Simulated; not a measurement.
Input:

TiO$_{2}$:
```
TiO2
1.0
    6.08032     1.86499     0.00000
   -6.08032     1.86499     0.00000
   -1.90523     0.00000     6.25065
Ti O
4 8
Direct
  0.80496   0.19504   0.71644
  0.19504   0.80496   0.28356
  0.10093   0.89907   0.70849
  0.89907   0.10093   0.29151
  0.05830   0.94170   0.37000
  0.94170   0.05830   0.63000
  0.63829   0.36171   0.70514
  0.36171   0.63829   0.29486
  0.13370   0.86630   0.00341
  0.86630   0.13370   0.99659
  0.73622   0.26378   0.34817
  0.26378   0.73622   0.65183
```

This is the PBEsol-relaxed structure. Cartesian axes are those of the cell as given.

Q: All from PBEsol in a plane-wave PAW code, unless another level is named. Estimate the Debye temperature from the elastic constants.

A: 608 K.

Q: What about the elastic constants (relaxed ions, GPa)?

A: C11 = 295, C22 = 333, C33 = 319, C12 = 151, C13 = 135, C23 = 119, C44 = 55.0, C55 = 49.7, C66 = 49.7, C15 = 0.5, C25 = -7.5, C35 = 0.6, C46 = -7.5.

Space group C2/m. The workflow started from a Materials Project entry (that database holds measured and hypothetical structures alike); the Crystallography Open Database copy checked does not list it. It is not the phase usual at ambient conditions (space group No. 61, 136, 141). The PBEsol relaxation kept the symmetry of its start; whether a distortion lowers the energy is not shown. The run is not spin-polarised.

Potentials: the earlier of the program's two PAW sets. The files were generated under PBE; for other functionals the program regenerates the frozen cores, and for LDA and PBEsol the local potential too.
